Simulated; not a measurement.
## rocksalt-structured CmAs

Method: PBE, scalar-relativistic; collinear spin; PAW, 420 eV, 10×10×10 k-mesh, Gaussian smearing of 0.05 eV; PAW files: the program's generated set soft_2.

```yaml
crystal:
  lattice:
    - [0.00000, 2.96473, 2.96473]
    - [2.96473, 0.00000, 2.96473]
    - [2.96473, 2.96473, 0.00000]
  atoms:
    - { symbol: Cm, position: [0.50000, 0.50000, 0.50000] }
    - { symbol: As, position: [0.00000, 0.00000, 0.00000] }
```

The start was a prototype's sites filled with these elements; the Crystallography Open Database holds the compound in this structure.

The geometry is fixed. Moments are started on Cm in several ways. q is the propagation vector of an order in a doubled cell, in units of this cell's reciprocal vectors; doubled cells take an equivalent mesh or are counted from a ferromagnetic run in the same cell, unless said otherwise. Energies count from the first row, the state in which the cell was relaxed.

The starts:
- ferromagnetic
- no spin polarisation
- antiparallel, q = (0, 0, 1/2)
- antiparallel, q = (0, 1/2, 1/2)

Problem. Which start ends lowest?

Solution. Lowest: ferromagnetic.

| start | largest typed moment (μB) | ΔE (meV/atom) | gap on the mesh (eV) | P (GPa) | final spin moments (μB) |
| --- | --- | --- | --- | --- | --- |
| ferromagnetic | 7.41 | 0.0 | metal | 0.0 | Cm 6.71; As -0.08 |
| no spin polarisation | 0.00 | 2584.1 | metal | -7.7 | none |
| antiparallel, q = (0, 0, 1/2) | 7.00 | 6.3 | metal | 0.2 | Cm 6.68, -6.68 |
| antiparallel, q = (0, 1/2, 1/2) | 7.00 | 2.1 | metal | 0.0 | Cm 6.67, -6.67 |

The next distinct energy lies only 2.1 meV/atom above the lowest at one geometry; relaxing each state, or a finer mesh, could change the order.

The program noted a lower state or an instability beside: antiparallel, q = (0, 0, 1/2); antiparallel, q = (0, 1/2, 1/2). The lower rows of the table may be what it saw.

The row without spin polarisation prices the pairing of the open shell's electrons, not a magnetic ordering energy.

Only orders that fit these small cells were tried, so the real crystal's order may be another.

Hund's first rule gives Cm³⁺ with 7 f electrons 7 unpaired spins, a spin moment of 7 μB; the run has 6.71 μB on Cm (atomic spheres) and 7.16 f electrons on orthogonalised orbitals. The moment is close to the ion's, so in this run the shell is localised and nearly fully polarised.

Without a U the 5f levels of Cm lie too near the Fermi level, so their share of the states there, and what hangs on it, is overstated. Spin–orbit coupling, which matters for such heavy elements, is left out. Site moments are of spin, integrated over atomic spheres.

A lower state of the open shells can't be excluded.

Time and hardware: 6 of the runs behind this (inputs of 2 to 4 atoms) took 1.3 to 12 s of wall time each (median 7.5 s), on 2 threads (processor not recorded). Launch command: `dft run input.yaml --threads 2 --pin off --max-ram 2662MiB --backend cpu --events-out ev --progress --plain --runs-dir out`. The program was a development build.
